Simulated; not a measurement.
Ni2Si (Co2Si type, space group Pnma)

```
CELL_PARAMETERS angstrom
      4.93785     0.00000     0.00000
      0.00000     3.69566     0.00000
      0.00000     0.00000     7.00770
ATOMIC_POSITIONS crystal
  Ni 0.54217 0.25000 0.79440
  Ni 0.04217 0.25000 0.70560
  Ni 0.45783 0.75000 0.20560
  Ni 0.95783 0.75000 0.29440
  Ni 0.17043 0.25000 0.06003
  Ni 0.67043 0.25000 0.43997
  Ni 0.82957 0.75000 0.93997
  Ni 0.32957 0.75000 0.56003
  Si 0.71035 0.25000 0.11441
  Si 0.21035 0.25000 0.38559
  Si 0.28965 0.75000 0.88559
  Si 0.78965 0.75000 0.61441
```

The slice is a (001) plane (indices of the conventional cell) through the point (0.790, 0.750, 0.614) (fractional), spanned by u = [010] and v = [100] in vectors of this cell: u (3.70 Å) and v (4.94 Å, at 90° to u). It covers one period; positions are fractions (u, v).

These are r2SCAN (plane waves to 500 eV, PAW, scalar-relativistic) values and carry that method's errors. k mesh 8×10×6. Near the nuclei the fields are pseudised (PAW); where an atom keeps semicore shells as valence, they peak there. Ni2Si is run without spin polarisation. Ni2Si was relaxed with its symmetry unable to fall. Relaxed Ni2Si has the space group of a phase filed in the COD or a table of measured cells, and wasn't matched to it further.

Three fields on this plane, each scaled to ten steps between its own extremes (0 low, 9 high; the total valence density on a logarithmic scale, the potential cut 8 eV below its top; x marks points blanked near nuclei; v = 0 in the bottom row):

Map A
```
|xxxx05777750xxx|
|xxxx26766762xxx|
|xxx0576666750xx|
|x02577766777520|
|124788777788742|
|xx258888888852x|
|xxxx68999986xxx|
|xxxx58999985xxx|
|xxxx48999984xxx|
|xxxx48999884xxx|
|xxxx57766775xxx|
|xxx4653xx3564xx|
|235652xxxx25653|
|66774xxxxxx4776|
|45664xxxxxx4665|
|x0143xxxxxx3410|
|xxx021xxxx120xx|
|xxxx143xx341xxx|
|xxxx05666640xxx|
|xxxxx577775xxxx|
```

Map B
```
|xxxx97422479xxx|
|xxxx96311369xxx|
|xxx9742112479xx|
|x98763211236789|
|444443111134444|
|xx112210012211x|
|xxxx01100110xxx|
|xxxx01111110xxx|
|xxxx01222210xxx|
|xxxx02222220xxx|
|xxxx12211221xxx|
|xxx1210xx0121xx|
|001210xxxx01210|
|22321xxxxxx1232|
|55531xxxxxx1355|
|x8762xxxxxx2678|
|xxx851xxxx158xx|
|xxxx841xx148xxx|
|xxxx96322369xxx|
|xxxxx743347xxxx|
```

Map C
```
|xxxx86544568xxx|
|xxxx76555567xxx|
|xxx7655555567xx|
|x87654444445678|
|997533333333579|
|xx953211112359x|
|xxxx31000013xxx|
|xxxx51000015xxx|
|xxxx62100126xxx|
|xxxx63222236xxx|
|xxxx64455446xxx|
|xxx7568xx8657xx|
|876569xxxx96567|
|44447xxxxxx7444|
|44457xxxxxx7544|
|x6668xxxxxx8666|
|xxx889xxxx988xx|
|xxxx888xx888xxx|
|xxxx87655678xxx|
|xxxxx754457xxxx|
```

Task: Assign the maps to these fields: electron localisation function (ELF); valence electron density; electrostatic potential energy of an electron, from the cell's mean.

Result: A is the electrostatic potential energy of an electron, from the cell's mean; B is the electron localisation function (ELF); C is the valence electron density.
